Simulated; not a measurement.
CsCaH3 (cubic perovskite, Pm-3m), a = b = c = 4.5405 Å, α = β = γ = 90.00°.

Relaxed with PBEsol. Independent-particle spectrum: no excitons, no local fields, no scissors shift; 0.1 eV broadening; ε₁ of the summed bands alone.

Q: Tabulate the dielectric function from the unnamed program at the PBEsol level (PAW).

A: 

| E (eV) | ε₁ xx | ε₂ xx |
|---|---|---|
| 0.0 | 3.79 | 0.00 |
| 0.5 | 3.81 | 0.00 |
| 1.0 | 3.87 | 0.00 |
| 1.5 | 3.99 | 0.00 |
| 2.0 | 4.19 | 0.00 |
| 2.5 | 4.55 | 0.00 |
| 3.0 | 5.42 | 0.60 |
| 3.5 | 5.34 | 1.29 |
| 4.0 | 5.73 | 2.12 |
| 4.5 | 4.67 | 2.74 |
| 5.0 | 4.71 | 4.12 |
| 5.5 | 3.73 | 3.50 |
| 6.0 | 3.53 | 5.40 |
| 6.5 | 2.48 | 5.50 |
| 7.0 | -1.11 | 2.83 |
| 7.5 | 0.17 | 2.04 |
| 8.0 | 0.02 | 1.38 |
| 8.5 | 0.67 | 1.05 |
| 9.0 | 2.19 | 1.50 |
| 9.5 | 1.71 | 0.77 |
| 10.0 | 1.50 | 2.30 |
| 10.5 | 1.44 | 1.71 |
| 11.0 | 1.48 | 1.69 |
| 11.5 | 1.69 | 3.14 |
| 12.0 | -0.19 | 2.09 |

Q: From ε at 4.3 eV (xx: 4.83 + 2.96i), find n, k, the normal reflectivity and the absorption coefficient.

A: n = 2.29, k = 0.646, R = 19 %, α = 2kE/ħc = 280000 cm⁻¹.

With all bands, ε∞ without local fields is 3.83. DFPT, with local fields, gives 3.66.

The first step of the workflow began from a Materials Project structure, measured or hypothetical; the Crystallography Open Database copy checked does not list it. Its standing as an ambient phase is unchecked. Symmetry was held in the PBEsol relaxation; whether a distortion lowers the energy is not shown. Spin–orbit coupling is left out wherever it is not named.

Potentials: the later of the program's two PAW sets.
